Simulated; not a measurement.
# Migration: a Si vacancy next to Ge started on a Si site in diamond Si, 63 atoms, charge 0

Theory: DFT, PBEsol, PAW, plane waves.

Command:

```sh
dft run in.yaml --threads 4 --pin off --max-ram 42750MiB --runs-dir r --events-out ev --progress --plain --backend cuda --devices 0, --max-vram 37GiB
```

The input less its lattice and atoms:

```yaml
crystal:
  symmetry: { detect: false }
kpoints:
  mp_grid: { grid: [1, 1, 1], shift: [0.25, 0.25, 0.25] }
hamiltonian:
  xc: pbesol
scf:
  occupations: { method: fermi_dirac, width: 0.01 }
neb:
  images: 5
  f_tol: 0.06
  max_iterations: 90
  relax_end_points: true
```

First end, relaxed:

```
Si Ge
1.0
    10.86558    0.00000    0.00000
     0.00000   10.86558    0.00000
     0.00000    0.00000   10.86558
Si Ge
62 1
Direct
  0.00085 0.00026 0.00065
  0.99981 0.99924 0.50236
  0.99983 0.50197 0.99961
  0.00058 0.50004 0.50044
  0.50258 0.99924 0.99961
  0.50064 0.00000 0.50043
  0.50065 0.50004 0.00039
  0.12571 0.12514 0.12552
  0.12648 0.12584 0.62503
  0.12644 0.62465 0.12622
  0.12522 0.62575 0.62613
  0.62524 0.12587 0.12628
  0.62636 0.12461 0.62615
  0.62635 0.62575 0.12502
  0.25150 0.25088 0.00042
  0.25285 0.25224 0.50094
  0.25133 0.74942 0.00035
  0.25602 0.74612 0.50281
  0.75002 0.25072 0.00037
  0.74671 0.25546 0.50283
  0.75106 0.75045 0.99911
  0.74406 0.74345 0.50669
  0.37612 0.37548 0.12613
  0.38381 0.38316 0.61305
  0.37548 0.87337 0.12716
  0.37880 0.87362 0.62738
  0.87391 0.37491 0.12720
  0.87426 0.37817 0.62742
  0.87546 0.87487 0.12561
  0.87324 0.87263 0.62412
  0.25149 0.00005 0.25127
  0.25135 0.99994 0.74981
  0.25278 0.50051 0.25257
  0.25606 0.50243 0.74649
  0.75000 0.99996 0.25113
  0.75106 0.99870 0.75085
  0.74668 0.50243 0.25588
  0.74409 0.50628 0.74388
  0.37610 0.12574 0.37589
  0.37549 0.12679 0.87372
  0.38362 0.61276 0.38339
  0.37880 0.62699 0.87403
  0.87391 0.12681 0.37528
  0.87547 0.12521 0.87526
  0.87424 0.62700 0.37858
  0.87324 0.62373 0.87304
  0.00061 0.25090 0.25128
  0.00060 0.25070 0.74981
  0.00057 0.74942 0.25112
  0.99931 0.75044 0.75085
  0.50117 0.25226 0.25268
  0.50303 0.25545 0.74651
  0.50300 0.74614 0.25580
  0.50690 0.74343 0.74384
  0.12631 0.37549 0.37590
  0.12741 0.37488 0.87372
  0.12738 0.87336 0.37527
  0.12581 0.87486 0.87525
  0.61320 0.38325 0.38370
  0.62762 0.37818 0.87404
  0.62759 0.87363 0.37859
  0.62433 0.87262 0.87302
  0.59530 0.59457 0.59505
```

The last end differs by the jump below and was relaxed too.

Atom 63 (Ge) jumps. The converged band:

| image | path length (Å) | energy (eV) | x of the mover (Å) | y (Å) | z (Å) |
| --- | --- | --- | --- | --- | --- |
| 0 | 0.00 | 0.000 | 6.468 | 6.460 | 6.466 |
| 1 | 0.22 | 0.032 | 6.360 | 6.353 | 6.357 |
| 2 | 0.44 | 0.104 | 6.242 | 6.236 | 6.240 |
| 3 | 0.66 | 0.141 | 6.119 | 6.112 | 6.117 |
| 4 | 0.88 | 0.105 | 5.997 | 5.992 | 5.995 |
| 5 | 1.10 | 0.034 | 5.881 | 5.875 | 5.879 |
| 6 | 1.31 | 0.000 | 5.772 | 5.767 | 5.770 |

Highest image (3):

```
Si Ge
1.0
    10.86558    0.00000    0.00000
     0.00000   10.86558    0.00000
     0.00000    0.00000   10.86558
Si Ge
62 1
Cartesian
  0.0075 0.0011 0.0053
  10.8566 10.8502 5.4566
  10.8566 5.4525 10.8544
  0.0117 5.4280 5.4322
  5.4588 10.8502 10.8544
  5.4344 0.0054 5.4322
  5.4344 5.4280 0.0095
  1.3648 1.3584 1.3626
  1.3814 1.3750 6.7769
  1.3814 6.7727 1.3792
  1.3606 6.7971 6.8013
  6.7791 1.3750 1.3792
  6.8035 1.3541 6.8013
  6.8035 6.7971 1.3583
  2.7366 2.7302 0.0169
  2.7755 2.7690 5.4684
  2.7284 8.1525 10.8630
  2.7547 8.1208 5.4413
  8.1589 2.7220 10.8630
  8.1272 2.7483 5.4413
  8.1483 8.1419 10.8403
  8.0331 8.0267 5.5182
  4.0896 4.0831 1.3932
  4.2051 4.1987 6.7149
  4.0790 9.5031 1.3705
  4.1106 9.4768 6.7922
  9.5095 4.0726 1.3705
  9.4832 4.1042 6.7922
  9.5013 9.4948 1.3510
  9.4625 9.4561 6.7651
  2.7366 0.0126 2.7344
  2.7284 10.8588 8.1567
  2.7755 5.4642 2.7732
  2.7547 5.4370 8.1250
  8.1589 10.8588 2.7262
  8.1483 10.8360 8.1461
  8.1272 5.4370 2.7525
  8.0331 5.5140 8.0309
  4.0895 1.3890 4.0873
  4.0790 1.3663 9.5072
  4.2051 6.7108 4.2028
  4.1106 6.7880 9.4810
  9.5094 1.3663 4.0768
  9.5013 1.3468 9.4991
  9.4832 6.7880 4.1084
  9.4625 6.7609 9.4603
  0.0191 2.7302 2.7344
  10.8652 2.7220 8.1567
  10.8652 8.1525 2.7262
  10.8425 8.1419 8.1461
  5.4706 2.7690 2.7732
  5.4435 2.7483 8.1250
  5.4435 8.1208 2.7525
  5.5204 8.0267 8.0309
  1.3954 4.0831 4.0874
  1.3727 4.0726 9.5073
  1.3727 9.5031 4.0768
  1.3532 9.4949 9.4991
  6.7171 4.1987 4.2030
  6.7944 4.1042 9.4810
  6.7944 9.4768 4.1084
  6.7673 9.4561 9.4604
  6.1193 6.1124 6.1170
```

**Question.** What are the barriers forward and back?

**Answer.** 0.141 eV forward and 0.141 eV back, at the single k point (¼, ¼, ¼) without its symmetry partners. The one k point singles out an axis, so the ends can be distorted along it and jumps that symmetry makes equal can differ. This jump exchanges the vacancy with the impurity, which alone gives no long-range migration. 

Time: 29 s of wall time on one NVIDIA H100 with 4 processor threads, on a host shared with other runs; peak host memory 2.1 GiB.
